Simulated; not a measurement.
Ge:
```cif
data_Ge4
_chemical_formula_sum 'Ge4'
_space_group_name_H-M_alt 'P63/mmc'
_space_group_IT_number 194
_space_group_name_Hall '-P 6c 2c'
_cell_length_a 3.95866
_cell_length_b 3.95866
_cell_length_c 6.53178
_cell_angle_alpha 90.000
_cell_angle_beta 90.000
_cell_angle_gamma 120.000
loop_
_atom_site_label
_atom_site_type_symbol
_atom_site_symmetry_multiplicity
_atom_site_Wyckoff_symbol
_atom_site_fract_x
_atom_site_fract_y
_atom_site_fract_z
_atom_site_occupancy
Ge1 Ge 4 f 0.66667 0.33333 0.06287 1
```

Relaxed with LDA.

**Question.** Decompose the optical modes at the zone centre into irreducible representations, and say which are infrared and Raman allowed.

**Answer.** Point group 6/mmm: Γ_opt = A1g + B1g + B2u + E1g + E2g + E2u. Infrared: none. Raman: A1g, E1g, E2g.

**Question.** Assign frequencies (DFPT, plane-wave PAW LDA).

**Answer.** E2u 53, B1g 215, B2u 240, E2g 277, A1g 289, E1g 291 cm⁻¹.

Subscripts of B labels follow the axes of the standard setting.

Space group P6_3/mmc. The workflow started from a Materials Project entry (that database holds measured and hypothetical structures alike); the Crystallography Open Database copy checked does not list it. It is not the phase usual at ambient conditions (space group No. 227). The LDA relaxation kept the symmetry of its start; its stability against distortions is not shown here. As this level gives no gap, phonon frequencies hold no LO–TO term and depend on the k-mesh and smearing (Fermi–Dirac, 0.1 eV here).

Potentials: the earlier of the program's two PAW sets. The files were generated under PBE; for other functionals the program regenerates the frozen cores, and for LDA and PBEsol the local potential too.
